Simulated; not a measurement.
Several inputs for MoS2

Cell: a COD entry, atoms as given.

Space group P6_3/mmc (No. 194); a = 3.1400, c = 12.5300 Å, γ = 120.00°.

```
site  Wyckoff  site symmetry       x       y       z
  Mo       2c           -6m2  0.3333  0.6667  0.2500
   S       4f            3m.  0.3333  0.6667  0.6250
```

One atom of each set is listed.

Reference run. Level of theory: DFT, PBE, plane waves and PAW, scalar-relativistic, collinear spin, 420 eV cutoff, Γ-centred 16×16×4 k-points, Fermi–Dirac smearing 0.02 eV. Start moments as typed (μB): 2 on each Mo, none on the rest.

It gives V_zz (10²¹ V/m²) Mo -7.33 (η 0.00), S -5.30 (η 0.00). Each of these runs changes the input as listed (caps on SCF iterations aside):

A. basis.ecutrho_ratio: not typed → 2
B. hamiltonian.xc: pbe → r2scan

(1) How does each run end, and how far do the gradients move?

Answers

(1) 

```json
{"run": "A", "Mo V_zz (η)": "-7.33 (0.00)", "S V_zz (η)": "-5.30 (0.00)", "largest change of a gradient tensor, all atoms": "0.00", "note": "converged; cutoff below the recommended one"}
{"run": "B", "Mo V_zz (η)": "-7.44 (0.00)", "S V_zz (η)": "-5.35 (0.00)", "largest change of a gradient tensor, all atoms": "0.11", "note": "converged; cutoff taken 500 eV"}
```

Run B moves them most, on Mo (V_zz from -7.33 to -7.44). Run A holds a density cutoff far too low, which doesn't reach the result here.

On the reference run: At this cell the principal stresses reach 5 GPa in size with PBE, which can matter for small gradients. Without spin–orbit coupling (the program notes it for Mo) the gradients can shift by some per cent, and by up to a factor of two, as the program warns. The start moments die out, and the run ends without spin.

Time and hardware: 3 timed runs behind this (inputs of 6 atoms) took 16 to 43 s of wall time each, on one thread of AMD EPYC 9R45 (Zen 5). Launch command: `dft run input.yaml --threads 1 --pin off --max-ram 3072MiB --backend cpu --events-out ev --progress --plain --runs-dir out`. The hosts were shared, so the times are rough. The program was a development build.
